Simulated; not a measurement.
Starting cell, MoP (WC type, space group P-6m2):

```
MoP
1.0
    6.41255     0.00000     0.00000
   -1.60314     2.77671     0.00000
    0.00000     0.00000     3.17380
Mo P
2 2
Cartesian
  0.00000   0.00000   0.00000
  3.20627   0.00000   0.00000
  1.60314   0.92557   1.58690
  4.80941   0.92557   1.58690
```

In this cell atom 2 (Mo, nearest neighbour P at 2.438 Å; its periodic images, 3.2 Å or more away, move with it) is moved by s along Cartesian [110], unit vector (0.707, 0.707, 0.000); all other atoms and the cell stay fixed.

Method: PBEsol (plane waves to 420 eV, PAW, scalar-relativistic). k mesh 13×13×12 (Γ-centred), Fermi-Dirac smearing 0.05 eV. E stands for the smeared free energy. With partly filled bands, energies and forces of such displacements shift with the k mesh and the smearing. MoP is run without spin polarisation. MoP was relaxed with its symmetry unable to fall. ΔE is measured from the undisplaced structure. The last digit holds for this mesh only.

```
s (Å)   ΔE (meV/cell)
------  -------------
-0.240          455.6
-0.192          295.1
-0.144          167.9
-0.096       withheld
-0.048           19.0
0.000             0.0
0.048            19.9
0.096            80.7
0.144           184.1
0.192           331.5
0.240           524.7
```

Problem. Fit a polynomial form (powers 2, 3, 4) to the given rows and predict ΔE at s = -0.096.

Solution. Least squares on the 10 given rows: ΔE = (8480)·s² + (2522)·s³ + (510.0)·s⁴, in meV/cell with s in Å; root-mean-square residual 0.35 meV/cell. At -0.096 the fit gives 76.0 meV/cell; the calculation gives 75.4 meV/cell, so the interpolation is off by 0.6 (+0.8 %). The quadratic term alone would give 78.2 meV/cell.

(For displaced atoms, the force is minus the slope of the energy, and its curvature is a force constant, which sets phonon frequencies.)
